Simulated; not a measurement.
A: MnO (rock salt), a = b = c = 4.4503 Å, α = β = γ = 90.00°
B: hypothetical FeGe (rock salt), a = b = c = 5.0219 Å, α = β = γ = 90.00°
C: BaTiO3 (cubic perovskite), a = 3.9940 Å, b = 3.9940 Å, c = 3.9940 Å, α = 90.00°, β = 90.00°, γ = 90.00°
D: MgS (rock salt), a = b = c = 5.203 Å, α = β = γ = 90.00°

Scan: energy over volume and axial ratio (atoms clamped). All come from one method, each on a k mesh of its own. All were relaxed with their symmetry unable to fall. At this level the bands of MnO touch or barely overlap; measurements give the solid a gap. BaTiO3 is run without spin polarisation. FeGe was placed on the rocksalt prototype; in this space group it isn't among the measured cells at hand, so it is a hypothetical phase, unless it forms under other conditions; the measured ambient cells at hand have space group No. 198. MnO is run spin-polarised and with no Hubbard U; the real compound is an antiferromagnetic insulator, a state that this run doesn't describe. Relaxed FeGe ends ferromagnetic. Relaxed MnO ends ferromagnetic. This is a high-temperature form of BaTiO3. Other magnetic orders were not checked, so this need not be the ground state. (This holds for the magnetic or f-shell members.)

Problem. Rank these by shear modulus C′ = (C11 − C12)/2 (fitted) (lowest first), as r2SCAN (plane waves to 500 eV, PAW, scalar-relativistic) gives it.

Solution. A (44 GPa), D (54 GPa), B (69 GPa), C (101 GPa)

(A scan under strain: stresses follow from slopes of the energy per volume, elastic moduli from its curvatures.)
